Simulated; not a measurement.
A generated cell, not matched to a known phase here, of Mo$_{3}$W: Immm (No. 71), oI8; a = 3.166 Å, b = 4.479 Å, c = 8.956 Å, α = 90.00°, β = 90.00°, γ = 90.00°; Mo 4i (0.000, 0.000, 0.250); W 2d (0.000, 0.500, 0.000); Mo 2b (0.500, 0.000, 0.000). Method: PBE (plane waves to 420 eV, PAW, scalar-relativistic). Element references, the lowest calculated here: Mo (Im-3m), W (Im-3m).

Task: Give the formation energy of this Immm form of Mo3W from the elements at the level PBE.

Result: 0.00 eV/atom.

A lower structure of this composition may exist.

Static energies, no anion corrections, no zero-point energy. Values are rounded to 0.01 eV/atom. Not shown to be the ambient phase of their composition (a lower form may be missing, and a cell relaxed within its start's symmetry can be a saddle point): Mo3W (Immm). Spin-orbit coupling is missing from these energies, which matters for elements this heavy. The compounds carry no spin polarisation.
